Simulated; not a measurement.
Given:

YB$_{2}$:
```
YB2
1.0
    3.30062     0.00000     0.00000
   -1.65031     2.85842     0.00000
    0.00000     0.00000     3.86249
Y B
1 2
Direct
  0.00000   0.00000   0.00000
  0.33333   0.66667   0.50000
  0.66667   0.33333   0.50000
```

This is the r²SCAN-relaxed structure.

### Question
All from plane-wave PAW r²SCAN, unless another level is named. Predict the electronic character.

### Answer
metallic (no gap).

### Question
Give the formation energy from the elements (no fitted shifts).

### Answer
-0.64 eV/atom.

### Question
Predict the density of states at the Fermi level.

### Answer
0.29 states/eV per atom (mean over ±0.08 eV).

Space group P6/mmm. The workflow started from a Materials Project entry (that database holds measured and hypothetical structures alike); the Crystallography Open Database files this formula in space group No. 191, but the cells were not matched. Whether it is the stable phase at ambient conditions was not checked. The cell was relaxed with r²SCAN under the symmetry of its start; whether a distortion lowers the energy is not shown. No spin polarisation was allowed. The references are the lowest solids computed at this level, not always the standard phases. Spin–orbit coupling is left out wherever it is not named.

Potentials: the later of the program's two PAW sets.
